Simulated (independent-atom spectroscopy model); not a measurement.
Th₂Fe₂Si₂C: electron-excited X-ray lines

Material: Th₂Fe₂Si₂C, density 9.082 g/cm³ (from a DFT-relaxed cell). Calculated thin-foil intensities (RBEB ionisation, xraylib yields and rates) for an ideal detector. Only a fixed set of main lines is modelled (Kα, Kβ; from Sc Lℓ, Lη, Lα, Lβ1-4,6,15, Lγ1-3; from Gd Mα and Mβ, which are rough), and Siegbahn partners within 80 eV are merged at their weighted mean. Lines under 0.5 % are left out.

Input settings:

```yaml
task: "edx"
elements: ["Th", "Fe", "Si", "C"]
counts: [2, 2, 2, 1]
density: 9.082   # g/cm^3
beam_energy: 120.0   # keV
range_end: 10   # keV
```

Conditions: 120 keV beam, spectrum up to 10 keV.

```tsv
energy (keV)	assignment	relative intensity
0.277	C Kα1,2	11.3
0.615	Fe Lℓ	4.6
0.628	Fe Lη	1.2
0.705	Fe Lα1,2	42.8
0.718	Fe Lβ1	12.2
0.792	Fe Lβ3,4	2.4
1.740	Si Kα1,2	48.4
1.836	Si Kβ1,3	1.3
2.996	Th Mα1,2	100.0
3.147	Th Mβ	58.3
6.400	Fe Kα1,2	53.6
7.058	Fe Kβ1,3	7.2
```

**Question.** How do the shares of the listed intensity compare with the atomic fractions?

**Answer.** Th: 46.1 % of the intensity, 28.6 % of the atoms; Fe: 36.1 % of the intensity, 28.6 % of the atoms; Si: 14.5 % of the intensity, 28.6 % of the atoms; C: 3.3 % of the intensity, 14.3 % of the atoms. Ionisation cross sections and fluorescence yields differ from line to line.
